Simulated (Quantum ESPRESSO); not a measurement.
## Electric field gradients in H₄IN

```yaml
crystal:
  lattice:
    - [-2.64153, 3.62380, 2.51964]
    - [2.64153, -3.62380, 2.51964]
    - [2.64153, 3.62380, -2.51964]
  atoms:
    - { symbol: H, position: [0.87027, 0.02900, 0.15873] }
    - { symbol: H, position: [0.87027, 0.71154, 0.84127] }
    - { symbol: H, position: [0.22177, 0.10487, 0.11690] }
    - { symbol: H, position: [0.98797, 0.10487, 0.88310] }
    - { symbol: I, position: [0.51004, 0.01004, 0.50000] }
    - { symbol: N, position: [0.99068, 0.99068, 0.00000] }
```
The geometry is a computed Materials Project entry, not a measured one. It is H4IN in Imm2; whether this form has been observed was not checked. Stability against distortions was not tested. Forces on the atoms reach 0.28 eV/Å at this level.

Convention: |Vzz| is the largest principal value, η_Q = (Vxx − Vyy)/Vzz, |C_Q| = |eQVzz/h|. Cores are frozen. Against all-electron runs on small test molecules, this scheme's |Vzz| missed by −3 to +1 % on H, under 1 % on N. I had no test against all-electron runs. Spin–orbit coupling is left out, a limit on I. Where η passes 0.9 the sign of Vzz means little.

Quadrupole moments taken as inputs (sizes, barn, from the tables of PySCF and pymatgen): ²H 0.00286, ¹²⁷I 0.696, ¹⁴N 0.0204.

Q: What do the calculations give at each independent site (field gradients by a PBE PAW density (pw.x of a modified build of Quantum ESPRESSO, JTH datasets) with the all-electron reconstruction of Petrilli and co-workers, 30 Ha, k-mesh 6×6×6 through Γ)?

A: 
```json
[
 {"site": "H1 (atoms 1, 2)", "site symmetry": "m", "Vzz (a.u.)": "0.288", "η_Q": "0.01", "∣C_Q∣ (MHz)": "0.19 (²H)"},
 {"site": "H2 (atoms 3, 4)", "site symmetry": "m", "Vzz (a.u.)": "0.327", "η_Q": "0.00", "∣C_Q∣ (MHz)": "0.22 (²H)"},
 {"site": "I (atom 5)", "site symmetry": "mm2", "Vzz (a.u.)": "0.082", "η_Q": "0.54", "∣C_Q∣ (MHz)": "13.5 (¹²⁷I)"},
 {"site": "N (atom 6)", "site symmetry": "mm2", "Vzz (a.u.)": "0.044", "η_Q": "0.92", "∣C_Q∣ (MHz)": "0.21 (¹⁴N)"}
]
```
